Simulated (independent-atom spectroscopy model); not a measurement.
**Electron backscattering and penetration of La₂MgRhO₆**

Material: La₂MgRhO₆, density 6.56 g/cm³ (from a DFT-relaxed cell). Monte Carlo simulation with 6000 electron tracks, free-atom Dirac elastic cross sections and the Joy-Luo stopping power; no straggling, secondaries or channelling.

Beam tilt 70° from the normal.

```
beam (keV)  backscatter coefficient  mean exit energy / beam energy  depth holding 99 % of tracks (nm)  median deposition depth (nm)  radius holding 90 % of exits (nm)
         5                     0.58                            0.79                                130                            31                                 82
        10                     0.61                            0.81                                400                            95                                240
        15                     0.61                            0.83                                790                           190                                460
```

Run: 0.73 s of CPU time on 1 thread of Intel(R) Xeon(R) Processor @ 2.60GHz (shared host), peak memory 0.87 GiB.
